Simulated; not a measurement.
A starting guess for NiTe:

```yaml
crystal:
  lattice:
    - [3.98000, 0.00000, 0.00000]
    - [-1.99000, 3.44678, 0.00000]
    - [0.00000, 0.00000, 5.38000]
  atoms:
    - { symbol: Ni, position: [0.00000, 0.00000, 0.00000] }
    - { symbol: Ni, position: [0.00000, 0.00000, 0.50000] }
    - { symbol: Te, position: [0.33333, 0.66667, 0.25000] }
    - { symbol: Te, position: [0.66667, 0.33333, 0.75000] }
```

Spin-polarised; directions of the starting spins, atom by atom: ↑ ↑ 0 0.

Question: What pressure does DFT-PBEsol with PAW potentials find here?

Answer: -4.3 GPa.

Question: Cell and atoms are relaxed under the start's symmetry. What changes?

Answer: The volume shrinks by 4.1 % and the energy changes by -15 meV/atom; space group P6_3/mmc. Structure at the end of this first relaxation, on a coarse k-mesh:
```yaml
crystal:
  lattice:
    - [3.97498, 0.00000, 0.00000]
    - [-1.98749, 3.44243, 0.00000]
    - [0.00000, 0.00000, 5.17167]
  atoms:
    - { symbol: Ni, position: [0.00000, 0.00000, 0.00000] }
    - { symbol: Ni, position: [0.00000, 0.00000, 0.50000] }
    - { symbol: Te, position: [0.33333, 0.66667, 0.25000] }
    - { symbol: Te, position: [0.66667, 0.33333, 0.75000] }
```

The workflow started from an entry of the Crystallography Open Database (COD). Whether it is the stable phase at ambient conditions was not checked. Symmetry was held in the PBEsol relaxation; whether a distortion lowers the energy is not shown. The workflow began spin-polarised and lost its moments. Spin–orbit coupling is left out wherever it is not named.

Potentials: the later of the program's two PAW sets.
